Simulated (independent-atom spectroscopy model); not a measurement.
## X-ray reflectivity of Au / NiO / CeO₂ / GaN

Model calculation of the specular X-ray reflectivity by Parratt recursion with Névot-Croce roughness and Henke factors; no beam divergence or background; θ is the grazing angle of incidence, not 2θ. Photon energy 10000 eV; layers from the top.

| layer | density (g/cm³) | thickness (nm) | roughness of its top (nm) |
| --- | --- | --- | --- |
| Au | 19.18 | 19.7 | 0.61 |
| NiO | 6.4 | 6.55 | 0.31 |
| CeO₂ | 6.65 | 10.4 | 0.95 |
| GaN | 6.15 | substrate | 0.99 |

```
θ (°)  log₁₀ R
 0.07    -0.01
 0.09    -0.01
 0.11    -0.02
 0.13    -0.02
 0.15    -0.02
 0.17    -0.03
 0.19    -0.03
 0.21    -0.04
 0.23    -0.04
 0.25    -0.05
 0.27    -0.05
 0.29    -0.06
 0.31    -0.07
 0.33    -0.08
 0.35    -0.09
 0.37    -0.10
 0.39    -0.13
 0.41    -0.16
 0.43    -0.24
 0.45    -0.41
 0.47    -0.81
 0.49    -0.91
 0.51    -0.83
 0.53    -0.98
 0.55    -1.38
 0.57    -1.80
 0.59    -1.59
 0.61    -1.40
 0.63    -1.40
 0.65    -1.55
 0.67    -1.89
 0.69    -2.43
 0.71    -2.42
 0.73    -2.04
 0.75    -1.89
 0.77    -1.90
 0.79    -2.04
 0.81    -2.33
 0.83    -2.82
 0.85    -3.20
```

The reflectivity stays below one half from 0.45° on. Away from its ends the grid shows 3 minima deeper than 0.02 in log₁₀ R, and log₁₀ R is -3.2 at 0.85°.
